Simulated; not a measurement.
Ta$_{2}$F$_{2}$N:
```
CELL_PARAMETERS angstrom
      2.87016     0.00000     0.00000
     -1.43508     2.48563     0.00000
      0.00000     0.00000    38.00000
ATOMIC_POSITIONS crystal
  F  0.33333 0.66667 0.42103
  Ta 0.66667 0.33333 0.46134
  N  0.00000 0.00000 0.50000
  Ta 0.33333 0.66667 0.53866
  F  0.66667 0.33333 0.57897
```
The layer is periodic in x and y and isolated along z.

In-plane strain on the PBE-relaxed layer, atoms relaxed; plane-wave PAW PBE. Strained cells keep their symmetry and size, so buckling under compression is not allowed; words on stability below refer to the unstrained layer.

```json
[
 {"strain x / y (%)": "-4 / -4", "ΔE (meV/atom)": "?", "tension xx (N/m)": "?", "tension yy (N/m)": "?", "thickness (Å)": "?", "work function (eV)": "?"},
 {"strain x / y (%)": "-2 / -2", "ΔE (meV/atom)": "14.2", "tension xx (N/m)": "-8.48", "tension yy (N/m)": "-8.48", "thickness (Å)": "6.07", "work function (eV)": "5.07"},
 {"strain x / y (%)": "-1 / 0", "ΔE (meV/atom)": "?", "tension xx (N/m)": "?", "tension yy (N/m)": "?", "thickness (Å)": "?", "work function (eV)": "?"},
 {"strain x / y (%)": "0 / 0", "ΔE (meV/atom)": "0.0", "tension xx (N/m)": "0.00", "tension yy (N/m)": "0.00", "thickness (Å)": "6.00", "work function (eV)": "4.85"},
 {"strain x / y (%)": "1 / 0", "ΔE (meV/atom)": "0.8", "tension xx (N/m)": "1.63", "tension yy (N/m)": "1.28", "thickness (Å)": "5.97", "work function (eV)": "4.79"},
 {"strain x / y (%)": "2 / 2", "ΔE (meV/atom)": "9.4", "tension xx (N/m)": "5.08", "tension yy (N/m)": "5.08", "thickness (Å)": "5.89", "work function (eV)": "4.64"},
 {"strain x / y (%)": "4 / 4", "ΔE (meV/atom)": "37.4", "tension xx (N/m)": "10.09", "tension yy (N/m)": "10.09", "thickness (Å)": "5.80", "work function (eV)": "4.53"}
]
```

### Question
What belongs in the gaps?

### Answer

- -1 / 0, ΔE (meV/atom): 0.9
- -1 / 0, tension xx (N/m): -2.18
- -1 / 0, tension yy (N/m): -1.63
- -1 / 0, thickness (Å): 6.02
- -1 / 0, work function (eV): 4.91
- -4 / -4, ΔE (meV/atom): 61.0
- -4 / -4, tension xx (N/m): -19.11
- -4 / -4, tension yy (N/m): -19.11
- -4 / -4, thickness (Å): 6.14
- -4 / -4, work function (eV): 5.22

Space group P-3m1 (M2XT2 MXene (fcc sites)-type). The layer was typed in or built on a layer type; whether it exists free-standing was not checked. Symmetry was held in the PBE relaxation; its stability against distortions is not shown here. The workflow began spin-polarised and lost its moments. Scalar-relativistic: spin–orbit coupling is off unless named, which matters more the heavier the elements.

Potentials: the later of the program's two PAW sets.
